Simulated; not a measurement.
A decomposition energy, worked out: BRu4

Level of theory: DFT PBE, scalar-relativistic, plane waves, PAW. Settings: cutoff 420 eV, Γ-centred meshes spaced at most about 0.3 Å⁻¹, and about 0.25 Å⁻¹ or finer for metals (2π included), Gaussian smearing. No spin polarisation.

The zero of energy is the elements' standard structures at the same level; no fitted shifts are applied.

These are static total energies at zero pressure.

A trial structure of BRu4 (reached from: Co4N type (Pm-3m); relaxed: space group Pm-3m (No. 221), a = 4.022 Å) has a formation energy of 0.285 eV/atom. At its composition the lowest mixture among the elements and 4 reference phases computed alike (others may be missing) consists of these:

```csv
phase,source,ΔE_f (eV/atom)
Ru (solid),element,0.000
B3Ru2 (P6_3/mmc),COD,-0.330
```

Problem. Write the balanced decomposition and find its energy per atom, per formula unit and per mole of formula units.

Solution. Balancing B and Ru gives 3 BRu4 → 10 Ru + B3Ru2. The left side holds 15 atoms, and the products take 10/15 (Ru) and 5/15 (B3Ru2) of them. The mixture therefore lies at 10/15 × (0.000) + 5/15 × (-0.330) = -0.110 eV/atom. The reaction energy is -0.110 − (0.285) = -0.395 eV/atom. Times 5 atoms that is -1.975 eV per BRu4, and times 96.485 it is -191 kJ per mole of BRu4. Decomposition is downhill, so the trial structure is unstable against this mixture.
